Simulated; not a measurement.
In DFT-PBE with PAW potentials, ZrS in the tetragonal phase (P4/nmm; Zr on 2c, S on 2c) relaxes to a = 3.605 Å, c = 5.541 Å. Its formation energy from the elements is -1.48 eV/atom, with no fitted shifts.

Electronic character: metallic (no gap).

The workflow started from a Materials Project entry (that database holds measured and hypothetical structures alike); the Crystallography Open Database files this formula in space group No. 129, but the cells were not matched. Its standing as an ambient phase is unchecked. The cell was relaxed with PBE under the symmetry of its start; its stability against distortions is not shown here. No spin polarisation was allowed. The references are the lowest solids computed at this level, not always the standard phases. Spin–orbit coupling is left out wherever it is not named.

Potentials: the earlier of the program's two PAW sets.
